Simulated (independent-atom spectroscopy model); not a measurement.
BiSBr: photoelectron survey

Material: BiSBr, density 6.835 g/cm³ (from a cell in the Crystallography Open Database). Simulated survey. Each area is atoms × Dirac-Hartree-Slater cross section × dipole angular factor (unpolarised light) × TPP-2M mean free path, with flat transmission and tabulated elemental binding energies, so there are no chemical shifts. The TPP-2M gap parameter is set to 0, which shortens the paths if the solid is an insulator. Listed are full shells bound by more than 14 eV, with kinetic energy above 150 eV and area above 1 % of the strongest (a doublet is listed only if both partners pass the cuts on binding and kinetic energy, and then whole if its stronger partner passes 1 %); Auger lines and the 2s levels of N, O and F are left out, and shallow levels are bands in real solids.

Input settings:

```yaml
task: "xps"
elements: ["Bi", "S", "Br"]
counts: [1, 1, 1]
density: 6.835   # g/cm^3
photon_energy: 1486.7   # eV
source_analyser_angle: 60   # deg
valence_electrons: 18
tpp_gap_parameter: 0.0   # eV
```

Conditions: photon energy 1486.7 eV, 60° between source and analyser.

```
binding energy (eV)  assignment  relative intensity
               23.8    Bi 5d5/2                14.0
               26.9    Bi 5d3/2                 9.8
               27.0       Br 4s                 1.5
               69.0    Br 3d5/2                12.8
               70.0    Br 3d3/2                 8.8
               92.6    Bi 5p3/2                11.0
              119.0    Bi 5p1/2                 4.2
              157.0    Bi 4f7/2               100.0
              159.3       Bi 5s                 4.3
              162.3    Bi 4f5/2                78.3
              162.5     S 2p3/2                 8.0
              163.6     S 2p1/2                 4.1
              182.0    Br 3p3/2                24.6
              189.0    Br 3p1/2                12.7
              230.9        S 2s                10.6
              257.0       Br 3s                11.2
              440.1    Bi 4d5/2                82.3
              464.0    Bi 4d3/2                54.4
              678.8    Bi 4p3/2                33.4
              805.2    Bi 4p1/2                 9.4
              939.0       Bi 4s                 8.0
```

Problem. How do the shares of the listed intensity compare with the atomic fractions?

Solution. Bi: 81.3 % of the intensity, 33.3 % of the atoms; Br: 14.2 % of the intensity, 33.3 % of the atoms; S: 4.5 % of the intensity, 33.3 % of the atoms. Subshell cross sections and mean free paths differ from peak to peak.
